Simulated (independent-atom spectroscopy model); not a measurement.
# CmIr₂: electron backscattering and penetration

Material: CmIr₂, density 19.405 g/cm³ (from a cell in the Crystallography Open Database). Simulated by single-scattering Monte Carlo in a thick homogeneous target (6000 tracks per energy, so values carry statistical noise): Dirac partial-wave elastic cross sections of free atoms and continuous slowing down by the Joy-Luo formula, without straggling or secondary electrons. Tracks are followed down to 3 % of the beam energy or 100 eV, whichever is larger.

Beam tilt 60° from the normal.

```tsv
beam (keV)	backscatter coefficient	mean exit energy / beam energy	depth holding 99 % of tracks (nm)	median deposition depth (nm)	radius holding 90 % of exits (nm)
2	0.60	0.75	20	4.1	11
5	0.62	0.79	64	14	36
10	0.63	0.82	170	42	90
```

Run: 0.33 s of CPU time on 1 thread of Intel(R) Xeon(R) Processor @ 2.60GHz (shared host), peak memory 0.87 GiB.
